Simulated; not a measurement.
Relaxed-ion elastic tensor of NiO (nearly rock salt, R-3m) in GPa (Voigt order), PBEsol (plane waves, PAW); density 7.10 g/cm³, 8.74 Å³ per atom.

```
  323    166    186   34.8    0.0    0.0
  166    323    186  -34.8    0.0    0.0
  186    186    287    0.0    0.0    0.0
 34.8  -34.8    0.0    102    0.0    0.0
  0.0    0.0    0.0    0.0    102   34.8
  0.0    0.0    0.0    0.0   34.8   78.3
```

**Question.** Is the crystal mechanically stable?

**Answer.** Yes: the smallest eigenvalue of C is 53.4 GPa.

**Question.** Work out the Voigt, Reuss and Hill averages.

**Answer.** K_V = 223, K_R = 223, K_H = 223; G_V = 82.8, G_R = 69.5, G_H = 76.1 GPa.

**Question.** Give Young's modulus, Poisson's ratio, Pugh's ratio and the universal anisotropy index.

**Answer.** E = 9KG/(3K + G) = 205 GPa; ν = 0.35; K/G = 2.93 (ductile by the Pugh limit of 1.75); A_U = 5G_V/G_R + K_V/K_R − 6 = 0.96.

**Question.** Estimate the sound speeds and the Debye temperature.

**Answer.** v_l = √((K + 4G/3)/ρ) = 6760 m/s, v_t = √(G/ρ) = 3280 m/s, mean 3680 m/s; Θ = (h/k)(3n/4πV)^(1/3) v_m = 532 K.

The cell lies within 0.08 Å of space group Fm-3m (rock salt), so the lower symmetry may be a remainder of the relaxation or due to the spin order. The cell was relaxed with PBEsol under the symmetry of its start, as lowered by the spin order. Magnetic state: antiferromagnetic, chosen from 3 collinear starts compared on coarse meshes (ties went to the first, and starts can fall back to one state), not a proven ground state. Textbook magnetic order: antiferromagnetic. No Hubbard U is applied.

Potentials: the later of the program's two PAW sets.
